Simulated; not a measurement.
Data:

Pr₃In:
```
Pr3In
1.0
    5.01658     0.00000     0.00000
    0.00000     5.01658     0.00000
    0.00000     0.00000     5.01658
Pr In
3 1
Cartesian
  0.00000   2.50829   2.50829
  2.50829   0.00000   2.50829
  2.50829   2.50829   0.00000
  0.00000   0.00000   0.00000
```
The run is spin-polarised, in the one order tried: ferromagnetic.

This is the r²SCAN-relaxed structure.

Question: All from r²SCAN in a plane-wave PAW code, unless another level is named. Estimate the Bader charges.

Answer: Pr +0.62, In -1.85 e.

Space group Pm-3m (Cu3Au type). The workflow started from an entry of the Crystallography Open Database (COD). Whether it is the stable phase at ambient conditions was not checked. Symmetry was held in the r²SCAN relaxation; whether a distortion lowers the energy is not shown. Spin order of the final state: ferromagnetic, the only order run, not a proven ground state. The 4f shell is in the valence, and the state reached may lie above the lowest one. Other orbital occupations within this spin state were not tried. No Hubbard U is applied. Spin–orbit coupling is left out wherever it is not named.

Potentials: the later of the program's two PAW sets.
